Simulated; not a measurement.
The relaxed structure here is a generated cell of HfN: the first start was made by placing the elements on the sites of a structure type, and the end was not matched to a known phase here, so it may be hypothetical. Known forms of HfN include space group No. 225.

The end point of a relaxation of HfN. All values below come from PBE (plane waves to 420 eV, PAW, scalar-relativistic).

```cif
data_Hf2N2
_chemical_formula_sum 'Hf2 N2'
_space_group_name_H-M_alt 'P 1'
_space_group_IT_number 1
_cell_length_a 5.81819
_cell_length_b 5.81819
_cell_length_c 5.81819
_cell_angle_alpha 150.222
_cell_angle_beta 150.222
_cell_angle_gamma 42.616
loop_
_space_group_symop_operation_xyz
  'x, y, z'
loop_
_atom_site_label
_atom_site_type_symbol
_atom_site_fract_x
_atom_site_fract_y
_atom_site_fract_z
_atom_site_occupancy
Hf1 Hf 0.00445 0.00445 0.00000 1
Hf2 Hf 0.75445 0.25445 0.50000 1
N1 N 0.41155 0.41155 0.00000 1
N2 N 0.16155 0.66155 0.50000 1
```

Question: Find the space group and the Wyckoff positions (tolerance 0.01 Å).

Answer: Space group I4₁md (No. 109); a = b = 2.9900 Å, c = 10.8409 Å, α = β = γ = 90.00°

```
atom  site  symmetry       x       y       z
----  ----  --------  ------  ------  ------
Hf      4a      2mm.  0.0000  0.0000  0.7545
N       4a      2mm.  0.0000  0.0000  0.1615
```

Question: Give the shortest distances between elements (the closest pairs, up to four, under 3.6 Å).

Answer: Hf–N 2.27 Å; Hf–Hf 2.99 Å; N–N 2.99 Å.

The volume per atom is 12.11 Å³. The band gap comes out as zero (metallic). The density of states at the Fermi level is about 0.63 states/eV/atom (0.05 eV Fermi–Dirac broadening, 22×22×22 k-mesh).

No spin polarisation in the result.

The run could not lose the symmetry of its start: the end is stationary, and may be a saddle point rather than a minimum.
